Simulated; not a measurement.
## How far is this Cu₂Ge from the hull?

The calculation used an electronic-structure code, DFT PBE, scalar-relativistic, plane waves, PAW. All cells share a 420 eV cutoff and Γ-centred k meshes spaced at most about 0.3 Å⁻¹ (about 0.25 or finer for metals, 2π included). No spin polarisation.

The zero of energy is the elements' standard structures at the same level; no fitted shifts are applied.

All energies are static (0 K, no zero-point motion).

The competitors are the elements and 2 reference phases of this chemical system (from databases or known types: Cu3Ge, CuGe2), relaxed at the same level; other known phases may be missing.

The candidate was reached from: random cell.

```cif
data_structure
_symmetry_space_group_name_H-M 'P6/mmm'
_symmetry_Int_Tables_number 191
_cell_length_a 4.3952
_cell_length_b 4.3952
_cell_length_c 9.3606
_cell_angle_alpha 90.000
_cell_angle_beta 90.000
_cell_angle_gamma 120.000
_cell_volume 156.60
loop_
_atom_site_label
_atom_site_type_symbol
_atom_site_symmetry_multiplicity
_atom_site_Wyckoff_symbol
_atom_site_fract_x
_atom_site_fract_y
_atom_site_fract_z
_atom_site_occupancy
Cu1 Cu 2 e 0.00000 0.00000 0.62740 1
Cu2 Cu 2 e 0.00000 0.00000 0.12358 1
Ge1 Ge 2 d 0.33333 0.66667 0.50000 1
```

Q: Where does it stand against these competitors?

A: Not stable. Its formation energy is 1.039 eV/atom. The lowest competing mixture at this composition is this:

```tsv
phase	space group	source	share of atoms	ΔE_f (eV/atom)
Ge	-	element	0.1111	-0.0032
Cu3Ge	Pmmn (No. 59)	Materials Project	0.8889	-0.003
```

The lowest database cell of Ge (-0.0032) lies slightly below the reference, hence the non-zero entry.

The mixture lies at -0.003 eV/atom, and the candidate lies 1.04 eV/atom above it. The candidate matches no cell in the subsets of the Crystallography Open Database and the Materials Project at hand. The margin is far too high for a likely synthesis. It holds Ge–Ge nets (shortest 2.54 Å).
